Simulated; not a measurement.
Monolayer TaGe₂N₄ (MA2Z4 (prismatic core, outer Z over the empty site)-type, P-6m2 in the vacuum cell, 7 atoms) is relaxed with plane-wave PAW PBE. What in-plane lattice and thickness result?

a = 3.078 Å; 7.39 Å between the outermost nuclei.

Electronic character: metallic. Work function: 5.61 eV. Magnetic order: ferromagnetic. Net moment: 0.03 μB per atom (0.21 μB per cell on a 24×24 k-mesh, against 0.28 on 18×18, so this weak moment is not converged with the mesh).

The layer was typed in or built on a layer type; whether it exists free-standing was not checked. Symmetry was held in the PBE relaxation; its stability against distortions is not shown here. The final state is ferromagnetic, the only order run, not a proven ground state. The cell computed holds one magnetic atom, so no antiferromagnetic order was within reach. No Hubbard U is applied. Scalar-relativistic: spin–orbit coupling is off unless named, which matters more the heavier the elements.

Potentials: the later of the program's two PAW sets.
